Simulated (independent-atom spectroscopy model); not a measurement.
**X-ray reflectivity of WS₂ / SiC**

Model calculation of the specular X-ray reflectivity by Parratt recursion with Névot-Croce roughness and Henke factors; no beam divergence or background; θ is the grazing angle of incidence, not 2θ. Photon energy 8047.8 eV; layers from the top.

```csv
layer,density (g/cm³),thickness (nm),roughness of its top (nm)
WS₂,7.45,7.73,0.7
SiC,3.21,substrate,0.2
```

| θ (°) | log₁₀ R |
| --- | --- |
| 0.1 | -0.02 |
| 0.15 | -0.03 |
| 0.2 | -0.04 |
| 0.25 | -0.07 |
| 0.3 | -0.25 |
| 0.35 | -0.44 |
| 0.4 | -0.65 |
| 0.45 | -0.92 |
| 0.5 | -1.25 |
| 0.55 | -1.65 |
| 0.6 | -2.16 |
| 0.65 | -2.80 |
| 0.7 | -3.06 |
| 0.75 | -2.79 |
| 0.8 | -2.63 |
| 0.85 | -2.58 |
| 0.9 | -2.63 |
| 0.95 | -2.74 |
| 1 | -2.93 |
| 1.05 | -3.20 |
| 1.1 | -3.59 |
| 1.15 | -4.22 |
| 1.2 | -5.60 |
| 1.25 | -4.53 |
| 1.3 | -4.06 |
| 1.35 | -3.86 |
| 1.4 | -3.80 |
| 1.45 | -3.82 |
| 1.5 | -3.91 |
| 1.55 | -4.06 |
| 1.6 | -4.30 |
| 1.65 | -4.63 |
| 1.7 | -5.07 |
| 1.75 | -5.40 |
| 1.8 | -5.20 |
| 1.85 | -4.94 |
| 1.9 | -4.79 |
| 1.95 | -4.72 |
| 2 | -4.73 |
| 2.05 | -4.79 |
| 2.1 | -4.89 |
| 2.15 | -5.04 |
| 2.2 | -5.21 |
| 2.25 | -5.36 |
| 2.3 | -5.46 |
| 2.35 | -5.47 |
| 2.4 | -5.44 |
| 2.45 | -5.41 |
| 2.5 | -5.40 |
| 2.55 | -5.41 |

The reflectivity stays below one half from 0.35° on. Away from its ends the grid shows 4 minima deeper than 0.02 in log₁₀ R, and log₁₀ R is -5.4 at 2.55°.
